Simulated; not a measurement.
## Cr3Ni: which magnetic state is lowest?

Theory: DFT PBE, scalar-relativistic, plane waves, PAW.

```
Cr Ni
1.0
     0.00000    2.87993    2.87993
     2.87993    0.00000    2.87993
     2.87993    2.87993    0.00000
Cr Ni
3 1
Direct
  0.75000 0.75000 0.75000
  0.25000 0.25000 0.25000
  0.50000 0.50000 0.50000
  0.00000 0.00000 0.00000
```

The plane-wave cutoff is 420 eV. The Γ-centred k-mesh is 12×12×12. The occupation rule is Gaussian smearing, 0.1 eV, the list of starting moments (μB, in atom order) is 3 3 3 2 and the check for lower electronic states after the SCF is off.

Each order was relaxed in cell and atoms. Signs run over the atoms with starting moments. Site moments are spin moments in atom-centred spheres that scale with the neighbour distance. The states are those that the runs reached from these starts; a lower one can exist.

**Question.** Starts tried: no spin; ferromagnetic; ferrimagnetic in the cell, signs ++-+. Which state comes out lowest, and what are the moments?

**Answer.** The lowest state is ferrimagnetic, reached from the start “ferromagnetic” and the start “ferrimagnetic in the cell, signs ++-+”, with site moments (μB) Cr +1.84 (×2), Cr -1.09, Ni +0.70.

```json
{"start": "no spin", "ends": "non-magnetic", "energy above lowest (meV/atom)": "56.6", "site moments (μB)": "none over 0.05", "gap on mesh (eV)": "metal", "volume (Å³/atom)": "11.50"}
{"start": "ferromagnetic", "ends": "ferrimagnetic", "energy above lowest (meV/atom)": "0.00", "site moments (μB)": "Cr +1.84 (×2), Cr -1.09, Ni +0.70", "gap on mesh (eV)": "metal", "volume (Å³/atom)": "11.95"}
{"start": "ferrimagnetic in the cell, signs ++-+", "ends": "ferrimagnetic", "energy above lowest (meV/atom)": "0.00", "site moments (μB)": "Cr +1.84 (×2), Cr -1.09, Ni +0.70", "gap on mesh (eV)": "metal", "volume (Å³/atom)": "11.95"}
```

Cost: 3 runs of about 2.2 core-minutes in all, on Arm Neoverse V2 (shared hosts).